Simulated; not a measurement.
Relaxed-ion elastic tensor of BaTiO3 (cubic perovskite, space group No. 221) in GPa (Voigt order), PBEsol (plane waves, PAW); density 6.19 g/cm³, 12.52 Å³ per atom.

```
319  111  111  0.0  0.0  0.0
111  319  111  0.0  0.0  0.0
111  111  319  0.0  0.0  0.0
0.0  0.0  0.0  126  0.0  0.0
0.0  0.0  0.0  0.0  126  0.0
0.0  0.0  0.0  0.0  0.0  126
```

### Question
Is the crystal mechanically stable?

### Answer
Yes: the smallest eigenvalue of C is 126 GPa.

### Question
Work out the Voigt, Reuss and Hill averages.

### Answer
K_V = 180, K_R = 180, K_H = 180; G_V = 117, G_R = 116, G_H = 117 GPa.

### Question
Give Young's modulus, Poisson's ratio, Pugh's ratio and the universal anisotropy index.

### Answer
E = 9KG/(3K + G) = 288 GPa; ν = 0.23; K/G = 1.55 (brittle by the Pugh limit of 1.75); A_U = 5G_V/G_R + K_V/K_R − 6 = 0.04.

### Question
Estimate the sound speeds and the Debye temperature.

### Answer
v_l = √((K + 4G/3)/ρ) = 7360 m/s, v_t = √(G/ρ) = 4340 m/s, mean 4810 m/s; Θ = (h/k)(3n/4πV)^(1/3) v_m = 617 K.

### Question
Give the Zener ratio and Young's modulus along [100], [110] and [111].

### Answer
A = 2C44/(C11 − C12) = 1.21; 1/E = S11 − 2(S11 − S12 − S44/2)Γ with Γ = 0, 1/4, 1/3 gives 262, 294, 306 GPa.

### Question
Solve the Christoffel equation for the three sound speeds along [100], [110], [111].

### Answer
Eigenvalues of C_ijkl n_j n_l equal ρv². In km/s, slowest first: [100] 4.51, 4.51, 7.18; [110] 4.10, 4.51, 7.42; [111] 4.24, 4.24, 7.50.

Space group Pm-3m (cubic perovskite). This is a known high-temperature phase of the composition, computed here at zero pressure and temperature. The cell was relaxed with PBEsol under the symmetry of its start; its stability against distortions is not shown here. No spin polarisation was allowed. Scalar-relativistic: spin–orbit coupling is off unless named, which matters more the heavier the elements.

Potentials: the earlier of the program's two PAW sets. The files were generated under PBE; for other functionals the program regenerates the frozen cores, and for LDA and PBEsol the local potential too.
